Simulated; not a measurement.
A scan (energy against volume; even scaling of the relaxed cell, symmetry kept) gave these values. Computed with r2SCAN (plane waves to 500 eV, PAW, scalar-relativistic).

Bulk modulus B₀ (third-order Birch-Murnaghan fit): 18.1 GPa
Pressure derivative B₀′ (fit): 5.8
Equilibrium volume of the fit: 36.45 Å³/atom

Problem. Of these crystals, all scanned alike, which one is it?
A. AgCl (rock salt)
B. InP (zinc blende)
C. hypothetical MoTe₂ (fluorite type, space group Fm-3m)
D. Cs₂NaYBr₆ (space group Fm-3m)

Solution. D, Cs₂NaYBr₆ (space group Fm-3m). The others have, for the bulk modulus: AgCl 50.5 GPa, MoTe2 91.6 GPa, InP 68.0 GPa

All were relaxed with their symmetry unable to fall. Cs2NaYBr6 is run without spin polarisation. MoTe2 is run without spin polarisation. MoTe2 was placed on the fluorite prototype; in this space group it isn't among the measured cells at hand, so it is a hypothetical phase, unless it forms under other conditions. Spin-orbit coupling is left out. The relaxation of AgCl began in P2_1/m and ended in this group.

(Under strain, the slope of the energy per volume gives the stress and its curvature an elastic modulus.)
